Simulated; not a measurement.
KTaO3:
```yaml
crystal:
  lattice:
    - [3.98413, 0.00000, 0.00000]
    - [0.00000, 3.98413, 0.00000]
    - [0.00000, 0.00000, 3.98413]
  atoms:
    - { symbol: K, position: [0.50000, 0.50000, 0.50000] }
    - { symbol: Ta, position: [0.00000, 0.00000, 0.00000] }
    - { symbol: O, position: [0.00000, 0.50000, 0.00000] }
    - { symbol: O, position: [0.50000, 0.00000, 0.00000] }
    - { symbol: O, position: [0.00000, 0.00000, 0.50000] }
```

x, y and z are the axes in which the lattice vectors are written.

Problem. Give the high-frequency dielectric tensor and the Born effective charge tensors of the independent atoms from DFPT, PBEsol (plane waves, PAW).

Solution. 
ε∞:
```
5.44  0.00  0.00
0.00  5.44  0.00
0.00  0.00  5.44
```
Z* of atom 1 (K), rows: field, columns: displacement, in e:
```
1.15  0.00  0.00
0.00  1.15  0.00
0.00  0.00  1.15
```
Z* of atom 2 (Ta), rows: field, columns: displacement, in e:
```
8.71  0.00  0.00
0.00  8.71  0.00
0.00  0.00  8.71
```
Z* of atom 3 (O), rows: field, columns: displacement, in e:
```
-1.66   0.00   0.00
 0.00  -6.54   0.00
 0.00   0.00  -1.66
```

Space group Pm-3m (cubic perovskite). The PBEsol relaxation kept the symmetry of its start. The run is not spin-polarised. Scalar-relativistic: spin–orbit coupling is off unless named, which matters more the heavier the elements.

Potentials: the earlier of the program's two PAW sets. The files were generated under PBE; for other functionals the program regenerates the frozen cores, and for LDA and PBEsol the local potential too.
